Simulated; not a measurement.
In the unnamed program at the PBE level (PAW), TiSeS in the trigonal phase (P3m1; Ti on 1b, Se on 1c, S on 1a) relaxes to a = 3.480 Å, c = 6.715 Å. Ti has 6 nearest neighbours from 2.41 Å (octahedral); Se has 3 nearest neighbours from 2.58 Å (trigonal pyramidal); S has 3 nearest neighbours from 2.41 Å (trigonal pyramidal). Its formation energy from the elements is -1.22 eV/atom, with no fitted shifts.

Electronic character: metallic (no gap).

The workflow started from a Materials Project entry (that database holds measured and hypothetical structures alike); the Crystallography Open Database copy checked does not list it. Its standing as an ambient phase is unchecked. The PBE relaxation kept the symmetry of its start; whether a distortion lowers the energy is not shown. No spin polarisation was allowed. A crystal of weakly bound layers computed without a dispersion correction: the cell and the soft elastic constants depend strongly on that. The references are the lowest solids computed at this level, not always the standard phases. Scalar-relativistic: spin–orbit coupling is off unless named, which matters more the heavier the elements.

Potentials: the later of the program's two PAW sets.
